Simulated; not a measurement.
# ZrS2 (CdI2-type structure)

The computed numbers are results of PBE, scalar-relativistic (no spin polarisation) in a plane-wave PAW code at 420 eV, Γ-centred 10×10×6 mesh, 0.05 eV Gaussian smearing. The datasets are the program's generated set soft_2.

```
Zr S
1.0
     3.68518    0.00000    0.00000
    -1.84259    3.19146    0.00000
     0.00000    0.00000    6.75780
Zr S
1 2
Direct
  0.00000 0.00000 0.00000
  0.33333 0.66667 0.21432
  0.66667 0.33333 0.78568
```

The compound is reported in the structure type of the start.

The geometry was relaxed with PBE and stays fixed; the gap of the first row includes a band path, the others are on their meshes. A negative pressure means that the level wants a smaller cell.

| level | k-mesh | gap (eV) | P (GPa) | rough cost (core-min) |
| --- | --- | --- | --- | --- |
| PBE | 10×10×6 | 1.14 | 0.0 | – |
| r²SCAN | 10×10×6, 500 eV | 1.46 | -0.4 | 0.2 |

Problem. One more run on this cell gave a gap of 1.06 eV, a pressure of -2.5 GPa. Which level was it?
A. PBE with spin–orbit coupling (10×10×6)
B. LDA (10×10×6)
C. PBEsol (10×10×6)
D. HSE06 (6×6×4)

Solution. C.

Problem. One more run on this cell gave a gap of 1.09 eV, a pressure of 0.0 GPa. Which level was it?
A. HSE06 (6×6×4)
B. PBE with spin–orbit coupling (10×10×6)
C. LDA (10×10×6)
D. PBEsol (10×10×6)

Solution. B.

The levels offered and not asked for:
| level | k-mesh | gap (eV) | P (GPa) | rough cost (core-min) |
| --- | --- | --- | --- | --- |
| LDA | 10×10×6 | 1.01 | -4.3 | 0.09 |
| HSE06 | 6×6×4 | 1.95 | -1.1 | 1.1 |

**Reading the ladder.**

The pressures rise from LDA over PBEsol to PBE. The gradient terms favour an uneven density and so weaken the binding; PBEsol's are smaller than PBE's, and LDA has none.

HSE06 widens the gap from 1.14 to 1.95 eV (meshes differ): its quarter of short-range exact exchange removes part of the self-interaction that holds occupied states too high in PBE.

Kohn–Sham gaps of semilocal functionals lie under measured ones, often by a third or more. The structure is built of weakly bound layers, and this functional has no dispersion term, so their spacing and all that hangs on it (volume, the soft elastic constants, low modes, dielectric constants) are poorly given.

The hybrid's mesh is coarser. The hybrid's pressure is less tightly converged. Pressures are a third of the stress tensor's trace; costs are rough, on shared cores (Intel(R) Xeon(R) Platinum 8488C (Sapphire Rapids)).
